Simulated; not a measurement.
InP:
```xyz
8
Lattice="4.1522 0.0000 0.0000 -2.0761 3.5959 0.0000 0.0000 0.0000 13.5959" Properties=species:S:1:pos:R:3 pbc="T T T"
In     2.0761     1.1986    13.5958
P      2.0761     1.1986     2.5521
In     0.0000     0.0000     3.4006
P      0.0000     0.0000     5.9438
In     0.0000     2.3973     6.7979
P      0.0000     2.3973     9.3501
In     0.0000     0.0000    10.1985
P      0.0000     0.0000    12.7417
```

Cartesian axes are those of the cell as given.

Problem. Give the high-frequency dielectric tensor and the Born effective charge tensors of the independent atoms from DFPT, DFT-PBEsol with PAW potentials.

Solution. 
ε∞:
```
11.2  0.00  0.00
0.00  11.2  0.00
0.00  0.00  11.2
```
Z* of atom 1 (In), rows: field, columns: displacement, in e:
```
2.45  0.00  0.00
0.00  2.45  0.00
0.00  0.00  2.54
```
Z* of atom 2 (P), rows: field, columns: displacement, in e:
```
-2.45   0.00   0.00
 0.00  -2.45   0.00
 0.00   0.00  -2.55
```
Z* of atom 3 (In), rows: field, columns: displacement, in e:
```
2.43  0.00  0.00
0.00  2.43  0.00
0.00  0.00  2.55
```
Z* of atom 4 (P), rows: field, columns: displacement, in e:
```
-2.43   0.00   0.00
 0.00  -2.43   0.00
 0.00   0.00  -2.54
```

Space group P6_3mc. The start of the workflow was typed in or built on a structure type; the Crystallography Open Database copy checked does not list it. It is not the phase usual at ambient conditions (space group No. 216). Symmetry was held in the PBEsol relaxation; its stability against distortions is not shown here. Spin–orbit coupling is left out wherever it is not named.

Potentials: the later of the program's two PAW sets.
